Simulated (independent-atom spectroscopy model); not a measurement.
# Photoelectron survey of Pr₅C₆Br₃

Material: Pr₅C₆Br₃, density 5.457 g/cm³ (from a DFT-relaxed cell). Peak areas are calculated for a homogeneous solid (computed cross sections, dipole angular factors, TPP-2M paths, tabulated binding energies of the elements, no chemical shifts). The TPP-2M gap parameter is set to 0, which shortens the paths if the solid is an insulator. Listed are full shells bound by more than 14 eV, with kinetic energy above 150 eV and area above 1 % of the strongest (a doublet is listed only if both partners pass the cuts on binding and kinetic energy, and then whole if its stronger partner passes 1 %); Auger lines and the 2s levels of N, O and F are left out, and shallow levels are bands in real solids.

Conditions: photon energy 1486.7 eV, 90° between source and analyser.

```
binding energy (eV)  assignment  relative intensity
               22.3       Pr 5p                 4.9
               37.4       Pr 5s                 1.8
               69.0    Br 3d5/2                 6.3
               70.0    Br 3d3/2                 4.3
              115.1       Pr 4d                47.9
              182.0    Br 3p3/2                12.8
              189.0    Br 3p1/2                 6.6
              217.6    Pr 4p3/2                20.4
              236.3    Pr 4p1/2                 9.7
              257.0       Br 3s                 6.1
              284.2        C 1s                 7.7
              304.5       Pr 4s                 8.3
              928.8    Pr 3d5/2               100.0
              948.3    Pr 3d3/2                66.7
```
